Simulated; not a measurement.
How far is this MgO₂ from the hull?

Level of theory: DFT PBE, scalar-relativistic, plane waves, PAW. Settings: cutoff 420 eV, Γ-centred meshes spaced at most about 0.3 Å⁻¹ (2π included), Gaussian smearing. No spin polarisation.

The zero of energy is the elements' standard structures at the same level (O₂ as a molecule); no fitted shifts are applied.

All energies are static (0 K, no zero-point motion).

The competitors are the elements and 2 reference phases of this chemical system (from databases or known types: MgO, MgO2), relaxed at the same level; other known phases may be missing.

The candidate was reached from: random cell.

```
Mg O
1.0
     3.19470    0.00000    0.00000
    -1.59735    2.76669    0.00000
     0.00000    0.00000    7.01243
Mg O
2 4
Direct
  0.00000 0.00000 0.50000
  0.00000 0.00000 0.00000
  0.33333 0.66667 0.14380
  0.66667 0.33333 0.64380
  0.33333 0.66667 0.35620
  0.66667 0.33333 0.85620
```

**Question.** Into what would it decompose?

**Answer.** Its formation energy is -1.599 eV/atom. The lowest competing mixture at this composition is this:

| phase | space group | source | share of atoms | ΔE_f (eV/atom) |
| --- | --- | --- | --- | --- |
| O₂ gas | - | element | 0.3333 | 0.000 |
| MgO | Fm-3m (No. 225) | Materials Project | 0.6667 | -2.685 |

The mixture lies at -1.790 eV/atom, and the candidate lies 191 meV/atom above it. The candidate matches no cell in the subsets of the Crystallography Open Database and the Materials Project at hand. At finite temperature the entropy of the gas favours decomposition further. It holds O–O pairs (shortest 1.49 Å, as in peroxide).
